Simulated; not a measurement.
An unnamed-code run. Input:

Unnamed-code input:
```yaml
crystal:
  lattice:
    - [-2.9159, 2.9159, 1.59095]
    - [2.9159, -2.9159, 1.59095]
    - [2.9159, 2.9159, -1.59095]
  atoms:
    - { symbol: Sn, position: [0.75, 0.25, 0.5] }
    - { symbol: Sn, position: [0.0, 0.0, 0.0] }
kpoints:
  mp_grid: { grid: [12, 12, 12] }
basis: { xc_grid: 2 }
hamiltonian:
  xc: pbe
  pseudopotentials: { kind: paw }
scf:
  occupations: { method: gaussian, width: 0.1 }
relax:
  f_tol: 0.02
  max_steps: 150
  cell: {}
output: { eigenvalues: true }
```

Output (shortened):

```
Relaxation: its limit of steps is 150 (relax.max_steps)
Pseudopotentials: kind: paw
Pseudopotential: Sn, paw, valence charge 14
Functional definition: PBE
Crystal: 2 atoms, lattice volume = 54.108 Å³
Basis set: ecut = 420 eV, 1061 PW (Γ), exchange–correlation on 60×60×60 points (8 copies of the dense FFT grid, shifted against one another)
Bands: 18, of which v1, the nominal top of the filled ones, is band 14 counted from 1 (13 counted from 0)
Symmetry: 16 space group operations
Space group: I41/amd (ITA 141), of the structure as read, at distance tolerance 3.8e-5 Å
k-points: 163 of 1728
Initial wavefunctions: pseudopotential atomic-orbital guess
Eigensolver: davidson
Functional: x = pbe(κ = 0.804, μ = 0.2195149727645171), c = pbe(β = 0.06672455060314922)
all-band conjugate gradients solve this SCF's bands
SCF 1 converged in 6 iterations: F = -12048.325579 eV  dr2 = 7.21e-9
relax step   1: F+E_penalty+E_count = -12048.32557854 eV  Δ(F+E_penalty+E_count) = +0.000e0 eV  max|allowed force component| = 6.939e-18 eV/Å  Δτ_max = 0.0000 Å  P = +2.582 GPa  Ω = 54.108 Å³  (6 SCF iters, dr2 threshold 1.00e-7 eV, accepted)
density extrapolation: transplant  |δρ|_rms = 1.483e-2 e/Å³  SAD shift = 5.999e-2 e/Å³
Crystal: 2 atoms, lattice volume = 57.868 Å³
Basis set: ecut = 420 eV, 1129 PW (Γ), exchange–correlation on 60×60×60 points (8 copies of the dense FFT grid, shifted against one another)
Initial density: handed on by an earlier stage of this run
Initial wavefunctions: those handed on with the density
SCF 2 converged in 5 iterations: F = -12048.342368 eV  dr2 = 1.82e-7
relax step   2: F+E_penalty+E_count = -12048.34236776 eV  Δ(F+E_penalty+E_count) = -1.679e-2 eV  max|allowed force component| = 8.674e-19 eV/Å  Δτ_max = 0.0000 Å  P = -0.866 GPa  Ω = 57.868 Å³  energy of the carried Pulay correction = -7.580e-4 eV  (5 SCF …
density extrapolation: transplant  |δρ|_rms = 1.333e-2 e/Å³  SAD shift = 1.524e-2 e/Å³
Crystal: 2 atoms, lattice volume = 56.876 Å³
SCF 3 converged in 4 iterations: F = -12048.345587 eV  dr2 = 1.23e-7
relax step   3: F+E_penalty+E_count = -12048.34558651 eV  Δ(F+E_penalty+E_count) = -3.219e-3 eV  max|allowed force component| = 1.041e-17 eV/Å  Δτ_max = 0.0000 Å  P = -0.083 GPa  Ω = 56.876 Å³  energy of the carried Pulay correction = -5.629e-4 eV  (4 SCF …
density extrapolation: transplant  |δρ|_rms = 1.370e-2 e/Å³  SAD shift = 1.421e-3 e/Å³
Crystal: 2 atoms, lattice volume = 56.795 Å³
SCF 4 converged in 3 iterations: F = -12048.345633 eV  dr2 = 9.34e-9
relax step   4: F+E_penalty+E_count = -12048.34563267 eV  Δ(F+E_penalty+E_count) = -4.615e-5 eV  max|allowed force component| = 1.041e-17 eV/Å  Δτ_max = 0.0000 Å  P = -0.014 GPa  Ω = 56.795 Å³  energy of the carried Pulay correction = -5.468e-4 eV  (3 SCF …
Crystal: 2 atoms, lattice volume = 56.795 Å³
Basis set: ecut = 420 eV, 1129 PW (Γ), exchange–correlation on 64×64×64 points (8 copies of the dense FFT grid, shifted against one another)
Initial wavefunctions: pseudopotential atomic-orbital guess (no wavefunctions were taken with the density)
SCF 5 converged in 6 iterations: F = -12048.346169 eV  dr2 = 1.14e-12
relax step   5: F+E_penalty+E_count = -12048.34616926 eV  Δ(F+E_penalty+E_count) = -5.366e-4 eV  max|allowed force component| = 6.939e-18 eV/Å  Δτ_max = 0.0000 Å  P = -0.016 GPa  Ω = 56.795 Å³  stress off target by 1.66e-2 GPa  SCF on the basis re-selected at …
SCF converged after 6 iterations
Free energy (F): -12048.346169 eV
Harris-Foulkes:  -12048.346169 eV  (|F-HF|=1.82e-12)
Internal energy: -12048.340934 eV  (E = F + TS)
E sigma→0 (E₀):  -12048.343552 eV
Entropy (-TS):   -0.005235 eV (-2.617 meV/atom)
Fermi energy:    10.069466 eV
--- Per-component energies (eV) ---
  E_band       = -181.209011
  E_kinetic    = 372.256000
  E_local      = -1762.114438  (includes V_loc(G=0)·N_el)
  E_nonlocal   = -64.871046
  E_hartree    = 1087.434937
  E_xc         = -764.830536
  E_vxc        = -191.658080  (∫ρ·V_xc dr)
  E_paw        = -8272.082605  (= ΣΔE_a)
  E_vpaw       = -709.691263  (= ΣTr[D̂ρ^β])
  E_aug_tail   = -0.000001  (compensation charges beyond the density's cutoff)
  E_ewald      = -2644.133246
  E_smearing   = -0.005235  (= −TS)
  E_closure    = 0.000000  (closes the sum)
  Σ components = -12048.346169   (vs F -12048.346169, Δ=0.00e0)
--- Forces (eV/Å), atoms counted from 1 ---
  atom   1  Sn     0.00000000     0.00000000     0.00000000
  atom   2  Sn     0.00000000     0.00000000     0.00000000
  max |Σ_I F_I| component: 5.55e-17 eV/Å
--- Stress (GPa, compression-positive) ---
       -0.016031       0.000000       0.000000
        0.000000      -0.016031       0.000000
        0.000000       0.000000      -0.016565
  P = ⅓ Tr σ = -0.0162 GPa (-0.162 kbar)
  The stress holds the Pulay correction. Without it, at fixed plane waves, as pw.x and ABINIT print it: P = -0.0461 GPa
  The stress includes an estimate of the error left by incomplete SCF convergence (largest component  0.0000 GPa; it does not cover the PAW one-centre terms).
--- Band table (eV; the first three rows and the last of 163) ---
  k-point 0: bands = ["-11.5247", "-11.4534", "-11.4125", "-11.4037", "-11.2749", "-11.2749", "-11.2653", "-11.2653", "-11.1888", "-11.0907", "-0.7290", "6.3018", "8.2121", "8.2121", "13.1126", "16.0687", "16.0687", "16.6263"]
  k-point 1: bands = ["-11.5197", "-11.4542", "-11.4084", "-11.4069", "-11.2773", "-11.2720", "-11.2639", "-11.2634", "-11.1917", "-11.0959", "-0.6689", "5.8373", "8.2832", "8.5649", "13.3917", "15.4824", "15.7230", "16.6480"]
  k-point 2: bands = ["-11.5048", "-11.4564", "-11.4157", "-11.3961", "-11.2847", "-11.2648", "-11.2605", "-11.2578", "-11.2004", "-11.1105", "-0.4887", "4.9363", "8.4955", "9.1638", "14.1954", "14.4928", "14.9388", "16.4564"]
  k-point 162: bands = ["-11.4643", "-11.4643", "-11.2893", "-11.2893", "-11.2838", "-11.2838", "-11.2725", "-11.2725", "-11.2615", "-11.2615", "2.6380", "2.6380", "5.5201", "5.5201", "14.9753", "14.9753", "19.0180", "19.0180"]
  band table: 18 of 18 bands, residual norms ≤ 1.0e-3 eV
--- Relaxed structure (4 steps of the walk, 4 accepted, 1 SCFs on fresh bases) ---
  F+E_penalty+E_count = -12048.34616926 eV   max|allowed force component| = 6.939e-18 eV/Å   (the final SCF, on the basis selected at the relaxed cell)
to start a new deck from the relaxed geometry:
  cell:  # Å, volume = 56.7947 Å³
    - [-2.9656985380771834, 2.9656985380771834, 1.6143351259619407]
    - [2.9656985380771834, -2.9656985380771834, 1.6143351259619407]
    - [2.9656985380771834, 2.9656985380771834, -1.6143351259619407]
  atoms:
    - { symbol: Sn, position: [0.7499999999999999, 0.24999999999999997, 0.5] }
    - { symbol: Sn, position: [0.0, 0.0, 0.0] }
```

Cost: about 29 core-seconds (a rough figure) on shared cores.

Space group I4_1/amd (β-Sn type). Symmetry was held in the PBE relaxation. Spin–orbit coupling is left out wherever it is not named.

Potentials: the later of the program's two PAW sets.

The unnamed code is a plane-wave DFT program.
